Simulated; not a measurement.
W2CO2:
```xyz
5
Lattice="3.0905 0.0000 0.0000 -1.5452 2.6764 0.0000 0.0000 0.0000 35.0000" Properties=species:S:1:pos:R:3 pbc="T T F"
O      0.0000     1.7843    15.2784
W      1.5452     0.8921    16.4013
C      0.0000     0.0000    17.5000
W      0.0000     1.7843    18.5987
O      1.5452     0.8921    19.7216
```
The layer is periodic in x and y and isolated along z.

Relaxed with r²SCAN+D4.

Problem. Tabulate the total density of states from r²SCAN+D4 in a plane-wave PAW code.

Solution. States/eV per cell of 5 atoms, means over 0.25 eV bins, energy of the bin centre from the Fermi level.

```csv
E (eV),total
-7.90,4.03
-7.65,4.02
-7.40,2.68
-7.15,3.01
-6.90,6.45
-6.65,3.25
-6.40,2.20
-6.15,3.25
-5.90,3.37
-5.65,4.78
-5.40,5.06
-5.15,4.41
-4.90,3.10
-4.65,3.68
-4.40,2.28
-4.15,1.67
-3.90,1.87
-3.65,2.76
-3.40,0.68
-3.15,1.16
-2.90,0.97
-2.65,1.34
-2.40,2.17
-2.15,1.66
-1.90,1.07
-1.65,0.97
-1.40,0.99
-1.15,1.03
-0.90,1.36
-0.65,1.58
-0.40,1.40
-0.15,1.38
0.10,1.43
0.35,1.60
0.60,2.18
0.85,3.64
1.10,2.00
1.35,1.80
1.60,1.79
1.85,8.77
2.10,7.43
2.35,3.62
2.60,2.27
2.85,1.04
3.10,1.10
3.35,1.48
3.60,1.47
3.85,0.63
4.10,0.50
4.35,0.44
4.60,0.37
4.85,0.42
```

Space group P-3m1 (M2XT2 MXene (fcc sites)-type). Each O sits in line with the W of the far side. This termination was assumed: O in line with C was not compared, may lie lower in energy, and would have a different density of states. The layer was typed in or built on a layer type; whether it exists free-standing was not checked. Symmetry was held in the r²SCAN+D4 relaxation; its stability against distortions is not shown here. No spin polarisation was allowed. No Hubbard U is applied. Spin–orbit coupling is left out wherever it is not named.

Potentials: the later of the program's two PAW sets.
